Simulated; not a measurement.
Au (hcp, Mg type)

```xyz
2
Lattice="2.8370 0.0000 0.0000 -1.4185 2.4569 0.0000 0.0000 0.0000 4.7620" Properties=species:S:1:pos:R:3 pbc="T T T"
Au     0.0000     1.6379     1.1905
Au     1.4185     0.8190     3.5715
```

The slice is a (-1 1 0 2) plane (indices of the conventional cell) through the point (0.333, 0.667, 0.250) (fractional), spanned by u = [110] and v = [1 -1 1] in vectors of this cell: u (2.84 Å) and v (6.84 Å, at 90° to u). It covers one period; positions are fractions (u, v).

Level of theory: LDA (plane waves to 420 eV, PAW, scalar-relativistic). k mesh 19×19×10. These are valence fields of a PAW run, semicore shells included where kept as valence: close to a nucleus they are smooth pseudo fields. Au was relaxed with its symmetry unable to fall. Spin-orbit coupling is left out, though Au is heavy. The relaxation of Au began in Cmcm and ended in this group. This is one of several known forms of Au; the measured ambient cells at hand have space group No. 225.

Problem. What is the ELF at the midpoint of the shortest Au–Au line in this plane (2.84 Å)?

Solution. 0.22.

Problem. What is the valence density on the shortest Au–Au line in this plane (2.84 Å), at its midpoint?

Solution. 0.32 e/Å³.

Problem. Sketch the valence electron density on this plane as a map.

Solution. 
```
|9975212579|
|8763212367|
|5432111234|
|2211111112|
|1111111111|
|0001121100|
|0001222100|
|0011222110|
|0011222110|
|1111111111|
|3321111123|
|5532111235|
|7753111357|
|8763212367|
|7753111357|
|6542111245|
|3321000123|
|2110000011|
|1110000011|
|2211000112|
|5432101234|
|8763111367|
|9975212579|
|9985323589|
```
Scale: ten equal steps from -0.93 (start of '0') to 1.18 (end of '9'), in the order '0123456789'. Values: log₁₀ of the valence density in e/Å³. The map has 10 points along u (one character each, u = 0 at the left) and 24 along v (v = 0 in the bottom row). The scale is logarithmic, as a density can span decades between atoms and voids.
